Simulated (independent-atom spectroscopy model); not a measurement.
**X-ray reflectivity of IrO₂ / HfN / Nb₂O₅ / Si**

Calculated: specular X-ray reflectivity by Parratt recursion with Névot-Croce roughness and Henke factors; no beam divergence or background; θ is the grazing angle of incidence, not 2θ. Photon energy 8047.8 eV; layers from the top.

| layer | density (g/cm³) | thickness (nm) | roughness of its top (nm) |
| --- | --- | --- | --- |
| IrO₂ | 10.5 | 3.54 | 0.53 |
| HfN | 12.13 | 7.08 | 0.35 |
| Nb₂O₅ | 4.26 | 33.2 | 0.71 |
| Si | 2.33 | substrate | 0.62 |

(θ (°), log₁₀ R): (0.070, -0.01), (0.090, -0.01), (0.110, -0.02), (0.130, -0.02), (0.150, -0.03), (0.170, -0.03), (0.190, -0.03), (0.210, -0.04), (0.230, -0.04), (0.250, -0.05), (0.270, -0.06), (0.290, -0.07), (0.310, -0.09), (0.330, -0.10), (0.350, -0.12), (0.370, -0.16), (0.390, -0.18), (0.410, -0.22), (0.430, -0.30), (0.450, -0.40), (0.470, -0.49), (0.490, -0.61), (0.510, -0.83), (0.530, -1.12), (0.550, -1.37), (0.570, -1.65), (0.590, -2.22), (0.610, -2.85), (0.630, -2.22), (0.650, -2.04), (0.670, -2.04), (0.690, -1.96), (0.710, -1.82), (0.730, -1.77), (0.750, -1.86), (0.770, -2.01), (0.790, -2.10), (0.810, -2.13), (0.830, -2.21), (0.850, -2.45)

The reflectivity stays below one half from 0.43° on. Away from its ends the grid shows 1 minimum deeper than 0.02 in log₁₀ R, and log₁₀ R is -2.5 at 0.85°.
